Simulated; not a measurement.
MoN in space group P-6m2 (No. 187; Mo on 1a, N on 1f) at seven volumes, the unnamed program at the PBEsol level (PAW), shape and atoms relaxed at each. One row is withheld.

```json
[
 {"V (Å³/atom)": "9.006", "P (GPa)": "?"},
 {"V (Å³/atom)": "9.303", "P (GPa)": "26.63"},
 {"V (Å³/atom)": "9.600", "P (GPa)": "12.24"},
 {"V (Å³/atom)": "9.897", "P (GPa)": "0.01"},
 {"V (Å³/atom)": "10.194", "P (GPa)": "-10.38"},
 {"V (Å³/atom)": "10.491", "P (GPa)": "-19.20"},
 {"V (Å³/atom)": "10.788", "P (GPa)": "-26.67"}
]
```

Fit the shown pressures and predict the withheld one.

Third-order Birch–Murnaghan: P = (3/2)B₀(x^(7/2) − x^(5/2))[1 + (3/4)(B′ − 4)(x − 1)] with x = (V₀/V)^(2/3). Least squares on the six rows gives V₀ = 9.897 Å³/atom, B₀ = 374.8 GPa, B′ = 4.45. At V = 9.006, x = 1.0649 and P = 43.64 GPa. The run itself gave 43.58 GPa.

The first step of the workflow began from a Materials Project structure, measured or hypothetical; the Crystallography Open Database copy checked does not list it. COD files the formula under space group No. 186. Whether it is the stable phase at ambient conditions was not checked. The cell was relaxed with PBEsol under the symmetry of its start; its stability against distortions is not shown here. The run is not spin-polarised.

Potentials: the earlier of the program's two PAW sets. The files were generated under PBE; for other functionals the program regenerates the frozen cores, and for LDA and PBEsol the local potential too.
